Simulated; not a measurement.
**How much do the gradients of InP2H6NO6 depend on the method?**

Cell: a measured structure from the Crystallography Open Database (COD), its atoms then relaxed with PBE in this cell.

Space group P6_3mc (No. 186); a = 5.4705, c = 13.0895 Å, γ = 120.00°.

| site | Wyckoff | site symmetry | x | y | z |
| --- | --- | --- | --- | --- | --- |
| In | 2b | 3m. | 0.6667 | 0.3333 | 0.3999 |
| H3 | 2b | 3m. | 0.3333 | 0.6667 | 0.6379 |
| H5 | 2a | 3m. | 0.0000 | 0.0000 | 0.4410 |
| H7 | 6c | .m. | 0.4358 | 0.8716 | 0.2248 |
| H13 | 2b | 3m. | 0.3333 | 0.6667 | 0.1195 |
| P15 | 2b | 3m. | 0.3333 | 0.6667 | 0.5305 |
| P17 | 2a | 3m. | 0.0000 | 0.0000 | 0.3335 |
| N | 2b | 3m. | 0.3333 | 0.6667 | 0.1982 |
| O21 | 6c | .m. | 0.8451 | 0.1549 | 0.2963 |
| O27 | 6c | .m. | 0.4896 | 0.9792 | 0.5002 |

One atom of each set is listed.

First run. All values are calculated (DFT, PBE, plane waves and PAW, scalar-relativistic, 420 eV cutoff, Γ-centred 5×5×2 k-points, Fermi–Dirac smearing 0.02 eV), not measured.

```
site  V_zz (10²¹ V/m²)     η
  In             0.063  0.00
  H3              1.67  0.00
  H5              1.63  0.00
  H7              2.99  0.04
 H13              3.11  0.00
 P15             -1.87  0.00
 P17             -2.28  0.00
   N            -0.085  0.00
 O21              8.50  0.53
 O27             10.42  0.29
```

Second run. The same atoms and settings, except that the functional is r2SCAN and the cutoff is 500 eV.

(1) What does the second run give?

## Answers

(1) 

```json
{"site": "In", "V_zz": "-0.14", "η": "0.00", "change of V_zz": "-0.20"}
{"site": "H3", "V_zz": "1.64", "η": "0.00", "change of V_zz": "-0.03"}
{"site": "H5", "V_zz": "1.60", "η": "0.00", "change of V_zz": "-0.03"}
{"site": "H7", "V_zz": "2.92", "η": "0.04", "change of V_zz": "-0.07"}
{"site": "H13", "V_zz": "3.03", "η": "0.00", "change of V_zz": "-0.08"}
{"site": "P15", "V_zz": "-1.76", "η": "0.00", "change of V_zz": "+0.11"}
{"site": "P17", "V_zz": "-2.14", "η": "0.00", "change of V_zz": "+0.14"}
{"site": "N", "V_zz": "-0.089", "η": "0.00", "change of V_zz": "0.00"}
{"site": "O21", "V_zz": "8.55", "η": "0.53", "change of V_zz": "+0.05"}
{"site": "O27", "V_zz": "10.42", "η": "0.30", "change of V_zz": "0.00"}
```

The largest change of V_zz is on In, from 0.063 to -0.14. In per cent, |V_zz| changes by -2 on H, -6 on P, 0 to +1 on O (all sites that start above 0.5). V_zz changes sign on In (same axis).

Without spin–orbit coupling (the program notes it for In) the gradients can shift by some per cent, and by up to a factor of two, as the program warns. The lattice is static: at room temperature ammonium may turn and average the couplings of its hydrogen. The entry's hydrogen positions were far off; the other atoms hardly move on relaxation.
For the second run: The largest force is 0.6 eV/Å, so the atoms aren't at the calculated equilibrium and relaxing them would move these values.

Of two timed runs behind this (inputs of 32 atoms), the shorter took 91 s of wall time and the longer 4.3 min, on one thread of Intel Xeon Platinum 8488C (Sapphire Rapids). Launch command: `dft run input.yaml --threads 1 --pin off --max-ram 3072MiB --backend cpu --events-out ev --progress --plain --runs-dir out`. The hosts were shared, so the times are rough. The program was a development build.
